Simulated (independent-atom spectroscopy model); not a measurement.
## X-ray reflectivity of Ti / Si

Model calculation of the specular X-ray reflectivity by Parratt recursion with Névot-Croce roughness and Henke factors; no beam divergence or background; θ is the grazing angle of incidence, not 2θ. Photon energy 10000 eV; layers from the top.

```tsv
layer	density (g/cm³)	thickness (nm)	roughness of its top (nm)
Ti	4.47	1.67	0.56
Si	2.33	substrate	0.45
```

```
θ (°)  log₁₀ R
  0.1    -0.02
 0.15    -0.04
  0.2    -0.79
 0.25    -1.37
  0.3    -1.72
 0.35    -1.97
  0.4    -2.18
 0.45    -2.35
  0.5    -2.51
 0.55    -2.65
  0.6    -2.78
 0.65    -2.90
  0.7    -3.03
 0.75    -3.14
  0.8    -3.26
 0.85    -3.37
  0.9    -3.49
 0.95    -3.61
    1    -3.72
 1.05    -3.84
  1.1    -3.96
 1.15    -4.08
  1.2    -4.21
 1.25    -4.34
  1.3    -4.47
 1.35    -4.61
  1.4    -4.75
 1.45    -4.90
  1.5    -5.05
 1.55    -5.21
  1.6    -5.37
 1.65    -5.55
  1.7    -5.73
 1.75    -5.93
  1.8    -6.14
 1.85    -6.37
  1.9    -6.63
 1.95    -6.92
    2    -7.27
 2.05    -7.70
```

The reflectivity stays below one half from 0.2° on. Away from its ends the grid shows no minima deeper than 0.02 in log₁₀ R, and log₁₀ R is -7.7 at 2.05°.
